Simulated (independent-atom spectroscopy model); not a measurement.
# X-ray reflectivity of Sc / TaN / C / MoS₂ / MgO

Calculated: specular X-ray reflectivity by Parratt recursion with Névot-Croce roughness and Henke factors; no beam divergence or background; θ is the grazing angle of incidence, not 2θ. Photon energy 10000 eV; layers from the top.

| layer | density (g/cm³) | thickness (nm) | roughness of its top (nm) |
| --- | --- | --- | --- |
| Sc | 2.98 | 3.9 | 0.56 |
| TaN | 13.31 | 8.98 | 0.86 |
| C | 1.96 | 42 | 0.19 |
| MoS₂ | 4.75 | 5.42 | 0.79 |
| MgO | 3.58 | substrate | 0.55 |

(θ (°), log₁₀ R): (0.060, -0.02), (0.070, -0.02), (0.080, -0.02), (0.090, -0.02), (0.100, -0.03), (0.110, -0.03), (0.120, -0.03), (0.130, -0.04), (0.140, -0.04), (0.150, -0.05), (0.160, -0.05), (0.170, -0.06), (0.180, -0.06), (0.190, -0.07), (0.200, -0.08), (0.210, -0.13), (0.220, -0.08), (0.230, -0.10), (0.240, -0.11), (0.250, -0.13), (0.260, -0.15), (0.270, -0.15), (0.280, -0.16), (0.290, -0.18), (0.300, -0.22), (0.310, -0.27), (0.320, -0.30), (0.330, -0.31), (0.340, -0.33), (0.350, -0.38), (0.360, -0.47), (0.370, -0.57), (0.380, -0.66), (0.390, -0.70), (0.400, -0.74), (0.410, -0.82), (0.420, -0.98), (0.430, -1.20), (0.440, -1.43), (0.450, -1.54)

The reflectivity stays below one half from 0.33° on. Away from its ends the grid shows 1 minimum deeper than 0.02 in log₁₀ R, and log₁₀ R is -1.5 at 0.45°.
